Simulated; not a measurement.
LaLuO3:
```
CELL_PARAMETERS angstrom
      4.19302     0.00000     0.00000
      0.00000     4.19302     0.00000
      0.00000     0.00000     4.19302
ATOMIC_POSITIONS crystal
  La 0.00000 0.00000 0.00000
  Lu 0.50000 0.50000 0.50000
  O  0.00000 0.50000 0.50000
  O  0.50000 0.50000 0.00000
  O  0.50000 0.00000 0.50000
```

Relaxed with PBEsol.

Task: Give the optical modes at the zone centre with their infrared activity from DFPT, the unnamed program at the PBEsol level (PAW).

Result: Transverse frequencies, without the LO–TO term; a row sums one degenerate level.

```
ω (cm⁻¹)  degeneracy  IR ((D/Å)²/amu)     activity  symmetry
--------  ----------  ---------------  -----------  --------
225i               3             0.00  IR-inactive       T2u
216i               3            74.98           IR       T1u
143                3             4.01           IR       T1u
648                3            40.93           IR       T1u
```

Task: How high does the top mode go among those that the LO–TO term moves?

Result: 712 cm⁻¹ for q along x.

Space group Pm-3m (cubic perovskite). A made-up cell: these elements were put on the sites of a structure type; neither database checked (COD, Materials Project) lists it. Its standing as an ambient phase is unchecked. Symmetry was held in the PBEsol relaxation. At this level the phase is dynamically unstable (imaginary phonons). Scalar-relativistic: spin–orbit coupling is off unless named, which matters more the heavier the elements.

Potentials: the earlier of the program's two PAW sets. The files were generated under PBE; for other functionals the program regenerates the frozen cores, and for LDA and PBEsol the local potential too.
